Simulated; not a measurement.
The slice is one period of a {100} plane through atoms; its size isn't given.

Level of theory: PBEsol (plane waves to 420 eV, PAW, scalar-relativistic). Inside the PAW spheres the values are not all-electron values, and peaks at nuclei hang on which shells count as valence.

```
|@@@@%%**==::....          ....::==**%%@@|
|%%%%##++--::....          ....::--++##%%|
|****++==--::......      ......::--==++**|
|====----::::..................::::----==|
|--::::::::......................::::::::|
|..............::::::::::::::............|
|............::::::::::::::::::..........|
|      ......::::::::::::::::::......    |
|        ....::::::......::::::....      |
|        ....::::::..  ..::::::....      |
|        ....::::::......::::::....      |
|      ......::::::::::::::::::......    |
|............::::::::::::::::::..........|
|..............::::::::::::::............|
|--::::::::......................::::::::|
|====----::::..................::::----==|
|****++==--::......      ......::--==++**|
|%%%%##++--::....          ....::--++##%%|
|@@@@%%**==::....          ....::==**%%@@|
|@@@@%%**==--....          ....--==**%%@@|
```
Scale: ten equal steps from -0.74 (start of ' ') to 1.53 (end of '@'), in the order ' .:-=+*#%@'. Values: log₁₀ of the valence density in e/Å³. The map has 20 points along u (two characters each, u = 0 at the left) and 20 along v (v = 0 in the bottom row). The scale is logarithmic, as a density can span decades between atoms and voids.

```
|xxx-*#*=:. .:=*#*-xx|
|xxx+##*+-:.:-+*##+xx|
|x-+*###*+===+*###*+-|
|+*##%%%%#***#%%%%##*|
|####%%@@%%#%%@@%%###|
|***#%@@@@###@@@@%#**|
|==+*%@@@#=x=#@@@%*+=|
|::-+#%@#xxxxx#@%#+-:|
| .:=*%#=xxxxx=#%*=:.|
|  .=*##xxxxxxx##*=. |
| .:=*%#=xxxxx=#%*=:.|
|::-+#%@#xxxxx#@%#+-:|
|==+*%@@@#=x=#@@@%*+=|
|***#%@@@@###@@@@%#**|
|####%%@@%%#%%@@%%###|
|+*##%%%%#***#%%%%##*|
|x-+*###*+===+*###*+-|
|xxx+##*+-:.:-+*##+xx|
|xxx-*#*=:. .:=*#*-xx|
|xxxx+#*=:   :=*#+xxx|
```
Scale: ten equal steps from 0.18 (start of ' ') to 0.77 (end of '@'), in the order ' .:-=+*#%@'. Values: electron localisation function (ELF). The map has 20 points along u (one character each, u = 0 at the left) and 20 along v (v = 0 in the bottom row). Points within 0.5 Å of a nucleus are blanked (x), as the pseudised field means little there.

**Question.** Which relaxed crystal do these maps come from?
A) PbTe (rock salt)
B) hypothetical BAs (rock salt)
C) NaCl (rock salt)

**Answer.** B, hypothetical BAs (rock salt). Atoms on the slice: As at (0.00, 0.00); B at (0.50, 0.50)

All were relaxed with their symmetry unable to fall. BAs was placed on the rocksalt prototype; in this space group it isn't among the measured cells at hand, so it is a hypothetical phase, unless it forms under other conditions; the measured ambient cells at hand have space group No. 216. Spin-orbit coupling is left out.
